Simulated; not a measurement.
## Energy ranking of Al2SiSe structures

All numbers below come from an electronic-structure code, DFT PBE, scalar-relativistic, plane waves, PAW. All cells share a 420 eV cutoff and Γ-centred k meshes spaced at most about 0.3 Å⁻¹ (about 0.25 or finer for metals, 2π included). No spin polarisation.

Formation energies are uncorrected and refer to the elements' standard structures at the same level.

Temperature and zero-point effects are left out. Larger cells and other orderings weren't all tried, so the list isn't exhaustive. The reference form of Se is held partly by dispersion forces, which this level lacks.

Invented guesses were relaxed alike, and ends that match in structure were merged. ΔE counts from the first row. Coordination counts Al or Si atoms around Se (for each partner element, those within 1.25 times its shortest distance or 1.15 times the sum of covalent radii, where it is the nearest in units of that sum or under 1.3). The ends were matched against large subsets of the Crystallography Open Database and the Materials Project, so a missing match doesn't prove that a structure is unreported.

```json
{"#": "1", "reached from": "random cell", "type and space group": "P6_3mc (No. 186)", "atoms": "8", "Å³/atom": "24.7", "coordination": "Se 4", "ΔE (meV/atom)": "0", "gap on mesh (eV)": "0.00", "in databases": "no match"}
{"#": "2", "reached from": "CuNiSb2 type (P-3m1)", "type and space group": "P-3m1 (No. 164)", "atoms": "4", "Å³/atom": "18.6", "coordination": "Se 6", "ΔE (meV/atom)": "43", "gap on mesh (eV)": "0.00", "in databases": "no match"}
{"#": "3", "reached from": "ErSnPt2 type (P6_3/mmc)", "type and space group": "P6_3/mmc (No. 194)", "atoms": "8", "Å³/atom": "18.2", "coordination": "Se 6", "ΔE (meV/atom)": "208", "gap on mesh (eV)": "0.00", "in databases": "no match"}
```

The lowest: Space group P6_3mc (No. 186), hexagonal, a = 4.104 Å, c = 13.546 Å. Al on its first site has 3 Si at 2.42 Å and 1 Al at 2.58 Å; Al on its second site is surrounded by 1 Al at 2.58 Å and 3 Se at 2.63 Å; Si is surrounded by 3 Al at 2.42 Å and 1 Se at 2.54 Å; around Se lie 1 Si at 2.54 Å and 3 Al at 2.63 Å. Its energy over the elements is −0.04 eV/atom. Whether it is stable depends on the other phases of the system, which aren't compared here. An observed structure of this formula, if there is one, may be missing.

```
CELL_PARAMETERS angstrom
4.10388 0.00000 0.00000
-2.05194 3.55407 0.00000
0.00000 0.00000 13.54639
ATOMIC_POSITIONS crystal
Al 0.00000 0.00000 0.99099
Al 0.00000 0.00000 0.49099
Al 0.00000 0.00000 0.80019
Al 0.00000 0.00000 0.30019
Si 0.33333 0.66667 0.02857
Si 0.66667 0.33333 0.52857
Se 0.33333 0.66667 0.21628
Se 0.66667 0.33333 0.71628
```

The second: Space group P-3m1 (No. 164), trigonal, a = 3.493 Å, c = 7.036 Å. Al has 3 Si at 2.65 Å and 3 Se at 2.70 Å; Si has 6 Al at 2.65 Å; Se has 6 Al at 2.70 Å. Counting Al or Si atoms around Se, the first has Se 4 and the second has Se 6. Cells relaxed within their symmetry can be saddle points.

```yaml
crystal:
  lattice:
    - [3.49332, 0.00000, 0.00000]
    - [-1.74666, 3.02530, 0.00000]
    - [0.00000, 0.00000, 7.03645]
  atoms:
    - { symbol: Al, position: [0.33333, 0.66667, 0.25613] }
    - { symbol: Al, position: [0.66667, 0.33333, 0.74387] }
    - { symbol: Si, position: [0.00000, 0.00000, 0.50000] }
    - { symbol: Se, position: [0.00000, 0.00000, 0.00000] }
```

Some structure types and database cells were kept out of the candidates from the start, so a known form may be missing.
